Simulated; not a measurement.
Ca2Ge (anti-fluorite)

```xyz
3
Lattice="0.0000 3.5062 3.5062 3.5062 0.0000 3.5062 3.5062 3.5062 0.0000" Properties=species:S:1:pos:R:3 pbc="T T T"
Ca     5.2593     5.2593     5.2593
Ca     1.7531     1.7531     1.7531
Ge     0.0000     0.0000     0.0000
```

The slice is a {100} plane (indices of the conventional cell) through the point (0.000, 0.000, 0.000) (fractional), spanned by u = [100] and v = [0 1 -1] in vectors of this cell: u (4.96 Å) and v (4.96 Å, at 90° to u). It covers one period; positions are fractions (u, v).

The numbers are results of LDA (plane waves to 420 eV, PAW, scalar-relativistic), not measurements. k mesh 8×8×8. Near the nuclei the fields are pseudised (PAW); where an atom keeps semicore shells as valence, they peak there. Ca2Ge was relaxed with its symmetry unable to fall. This structure of Ca2Ge comes from the Materials Project and wasn't matched to a measured cell, so whether it has been observed is unchecked; the measured ambient cells at hand have space group No. 62.

Problem. Sketch the electron localisation function (ELF) on this plane as a map.

Solution. 
```tsv
v \ u	0.00	0.12	0.25	0.38	0.50	0.62	0.75	0.88
0.88	0.25	0.44	0.72	0.44	0.10	0.44	0.72	0.44
0.75	0.67	0.72	0.68	0.37	0.12	0.37	0.68	0.72
0.62	0.44	0.44	0.37	0.17	0.09	0.17	0.37	0.44
0.50	0.08	0.10	0.12	0.09	0.06	0.09	0.12	0.10
0.38	0.44	0.44	0.37	0.17	0.09	0.17	0.37	0.44
0.25	0.67	0.72	0.68	0.37	0.12	0.37	0.68	0.72
0.12	0.25	0.44	0.72	0.44	0.10	0.44	0.72	0.44
0.00	x	0.25	0.67	0.44	0.08	0.44	0.67	0.25
```

Values: electron localisation function (ELF). Points within 0.5 Å of a nucleus are blanked (x), as the pseudised field means little there.
